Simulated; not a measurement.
**Heat-confining layers**

A comparison from first-principles data. The layers that confine heat around a phase-change memory cell, and thermal barrier coatings, want the lowest attainable thermal conductivity.

The yardstick is MgO. High-temperature limit of the Cahill–Pohl model. A layer 10 nm thick carries 2 GW/m².

### Data

Methods, by column: v_l, v_t, Young's modulus: PBE, elastic tensor, Hill average; volume per atom: PBE, relaxed cell; gap: PBE.

Model: κ_min = k_B n^(2/3)(v_l + 2v_t)/2.48 = 0.5567 (v_l + 2v_t)/V^(2/3); drop = flux × thickness/κ_min; relative value = κ_min/κ_min,ref.

```csv
crystal,v_l (km/s),v_t (km/s),V (Å³/atom),Young's modulus (GPa),E_g (eV),κ_min (W/(m·K)),temperature drop (K),κ_min (relative)
"MgO (rock salt), reference",9.36,5.80,9.62,278,4.46,2.580,7.8,1.00
KMgF3 (cubic perovskite),6.41,3.77,13.33,105,6.96,1.381,14,0.54
MgF2 (rutile),7.20,4.03,11.38,125,6.84,1.679,12,0.65
KZnF3 (cubic perovskite),5.46,2.93,14.06,85.2,3.71,1.082,18,0.42
CaF2 (fluorite),6.43,3.49,13.95,97.6,7.14,1.288,16,0.50
CdF2 (fluorite),4.61,2.09,13.72,72.4,2.92,0.854,23,0.33
BaF2 (fluorite),4.24,2.24,20.31,62.5,6.73,0.652,31,0.25
NaF (rock salt),5.60,3.32,12.99,72.6,6.09,1.233,16,0.48
```

Runs started from generated or typed cells: MgO (a cinnabar-type cell that relaxed to rock salt); CaF2 (fluorite). Spin–orbit coupling is left out unless named; it moves the gap of CdF2, BaF2 by under 0.05 eV.

### Worked example

Worked for CaF2:

1. κ_min = 0.5567 × (6.43 + 2 × 3.49)/13.95^(2/3) = 1.288 W/(m·K)
2. temperature drop: 2 GW/m² × 10 nm/1.288 = 16 K
3. relative κ_min: 1.288/2.580 = 0.50

### Result

By relative κ_min (lowest first): BaF2 (0.25 ± 0.011), CdF2 (0.33 ± 0.015), KZnF3 (0.42 ± 0.019), NaF (0.48 ± 0.021) ≈ CaF2 (0.50 ± 0.022), KMgF3 (0.54 ± 0.024), MgF2 (0.65 ± 0.029), MgO (1.00 ± 0.044). The ± follows from allowances picked for this note (v_l 5 %, v_t 5 %, volume per atom 4 %), carried to first order and added in quadrature, each row's own inputs moving alone; ≈ joins neighbours closer than their two ± added in quadrature. 7 of the 7 others clearly beat the reference on this figure.

κ_min rises with Young's modulus in these rows (rank correlation 0.98 over 8 rows). The usual reason: stiff bonds mean fast sound. κ_min falls with volume per atom in these rows (rank correlation −0.83 over 8 rows). The usual reason: large atoms bring long, soft bonds and fewer oscillators per volume.

### Caveats

κ_min estimates the floor for disordered forms near or above the Debye temperature; it is no prediction for the crystal, which as a rule conducts more, and far more where bonds are stiff. Only crystals with gaps over 1.2 eV at this level were drawn, so that electrons carry little heat when undoped. Where several phases of a formula are at hand, those over 0.1 eV/atom above the lowest were not drawn (by r²SCAN where it compared them, else by the largest value; a layered or molecular lowest phase counts only with a dispersion term); other phases could lie lower still. Crystals of Pb, Bi, Tl or Hg, those whose gap spin–orbit coupling moves by over 0.3 eV, and those of Te, I or Sb with no such test at hand were not drawn. The rows are a sample and no shortlist: familiar crystals first, some related and some not, whatever their agreement with measurement; tables with many equal figures were not kept. Limits of the draw: no hydrogen; for moduli and speeds, an anisotropy index under 2.5, no layered crystals; no unfamiliar magnets, and cubic perovskites only if shown or known to be stable. As a rule kept out of such tables: 4f compounds, open-shell compounds run without a Hubbard term, cells found unstable in the tests at hand, cells close to a higher symmetry, and runs set to a pressure or over 12 % in volume from the crystal's fullest run.
